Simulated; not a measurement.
A starting guess for MgSe:

```xyz
2
Lattice="1.9129 1.1044 3.2739 -1.9129 1.1044 3.2739 0.0000 -2.2088 3.2739" Properties=species:S:1:pos:R:3 pbc="T T T"
Mg     0.0000     0.0000     2.3336
Se     0.0000     0.0000     7.4880
```

Q: What pressure and largest force component does the unnamed program at the r²SCAN level (PAW) find here?

A: 0.7 GPa and 0.51 eV/Å.

Q: Cell and atoms are relaxed under the start's symmetry. What changes?

A: The volume shrinks by 1.3 % and the energy changes by -41 meV/atom; space group Fm-3m (from R3m). Structure at the end of this first relaxation, on a coarse k-mesh:
```xyz
2
Lattice="1.9349 1.1171 3.1582 -1.9349 1.1171 3.1582 0.0000 -2.2343 3.1582" Properties=species:S:1:pos:R:3 pbc="T T T"
Mg     0.0000     0.0000     2.3682
Se     0.0000     0.0000     7.1065
```

Symmetry was held in the r²SCAN relaxation.

Potentials: the later of the program's two PAW sets.
